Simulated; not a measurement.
# Polymorphs and borrowed structures of SrAs2O6

SrAs2O6 was placed in 3 structures, taken from a database of computed structures, borrowed from other compounds or built from prototypes, and relaxed with PBEsol and then r2SCAN+rVV10, symmetry kept. Energies are static, from a final single point; gaps are the least over its mesh and special points. Computed values for non-magnetic cells; some structures come from databases, others from prototypes and may be hypothetical.

```tsv
start	ends in	volume (Å³/atom)	energy, r2SCAN+rVV10 (meV/atom)	gap, r2SCAN+rVV10 (eV)	shaken (PBEsol)
EuMg2H6 type (No. 123)	P4/mmm	11.17	398	metal	not tested
MnCo2O6 type (No. 12)	C2/m	11.78	333	2.61	not tested
database cell P-31m (9 atoms)	P-31m	12.34	0	4.43	not tested
```
Energies count from the lowest cell; the last column tells what a randomly displaced small cell does when relaxed without symmetry, which tests only the distortions that fit it.

Of the symmetric cells the lowest is the one started from database cell P-31m (9 atoms), which ends in P-31m (No. 162), 333 meV an atom below the next (MnCo2O6 type (No. 12)). Other structures, not tried here, could lie lower.

The cells in order of energy (the first three):
- database cell P-31m (9 atoms): P-31m, 12.34 Å³ an atom. Sr is surrounded by 6 O at 2.50 Å; As is surrounded by 6 O at 1.84 Å; O is surrounded by 2 As at 1.84 Å and 1 Sr at 2.50 Å.
- MnCo2O6 type (No. 12): C2/m, 11.78 Å³ an atom. Sr has 8 O at 2.42–2.72 Å; As has 6 O at 1.66–1.97 Å; O has 2 As at 1.89 Å and 2 Sr at 2.72 Å; O has 1 As at 1.66 Å and 2 Sr at 2.42 Å; O has 3 As at 1.89–1.97 Å.
- EuMg2H6 type (No. 123): P4/mmm, 11.17 Å³ an atom. Sr has 12 O at 2.57–2.58 Å; As has 6 O at 1.72–2.08 Å; O has 2 As at 1.84 Å and 2 Sr at 2.58 Å; O has 2 As at 2.08 Å and 4 Sr at 2.57 Å; O has 2 As at 1.72 Å.

The lowest symmetric cell:
```yaml
crystal:
  lattice:
    - [4.86189, 0.00000, 0.00000]
    - [-2.43095, 4.21052, 0.00000]
    - [0.00000, 0.00000, 5.42386]
  atoms:
    - { symbol: Sr, position: [0.00000, 0.00000, 0.00000] }
    - { symbol: As, position: [0.33333, 0.66667, 0.50000] }
    - { symbol: As, position: [0.66667, 0.33333, 0.50000] }
    - { symbol: O, position: [0.00000, 0.61720, 0.69126] }
    - { symbol: O, position: [0.00000, 0.38280, 0.30874] }
    - { symbol: O, position: [0.38280, 0.38280, 0.69126] }
    - { symbol: O, position: [0.61720, 0.61720, 0.30874] }
    - { symbol: O, position: [0.38280, 0.00000, 0.30874] }
    - { symbol: O, position: [0.61720, 0.00000, 0.69126] }
```

Spin-orbit coupling is left out.

Wall time of the runs with 9 atoms in the input: r2SCAN+rVV10 single point (3 runs), 18 to 43 s each; PBEsol relaxation (3 runs), 23 s to 3.2 min each; r2SCAN+rVV10 relaxation (3 runs), 76 s to 2.3 min each. They ran on 4 threads of Intel Xeon 6975P-C (Granite Rapids) or Intel Xeon at 2.5 GHz (Skylake/Cascade Lake). Launch command: `dft run input.yaml --threads 4 --pin off --max-ram 4608MiB --backend cpu --events-out ev --progress --plain --runs-dir out`. This isn't a like-for-like benchmark. The hosts were shared, so the times are rough. The program was a development build.
